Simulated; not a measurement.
ZrO2 (P2_1/c), relaxed with r²SCAN (plane waves, PAW): a = 5.1534 Å, b = 5.2253 Å, c = 5.3314 Å, α = γ = 90.00°, β = 99.40°.

| Property | Value |
|---|---|
| gap (eV) | 4.16 |
| ΔH_f (eV/atom) | -3.72 |

**Question.** The same phase is relaxed and computed with PBE in the same code. What are the cell and these values now?

**Answer.** a = 5.1893 Å, b = 5.2417 Å, c = 5.3791 Å, α = γ = 90.00°, β = 99.67°.

gap (eV): 3.66
ΔH_f (eV/atom): -3.40

All cells were relaxed under the symmetry of their starts (and spin orders); stability against distortions was not tested throughout. Named crystals with no word on spin ran without spin polarisation. Spin–orbit coupling is left out wherever it is not named.

Potentials: the earlier of the program's two PAW sets. The files were generated under PBE; for other functionals the program regenerates the frozen cores, and for LDA and PBEsol the local potential too.

The program is a plane-wave DFT code.

Formation energies count from the lowest solids of the elements computed at the same level, not from gases.
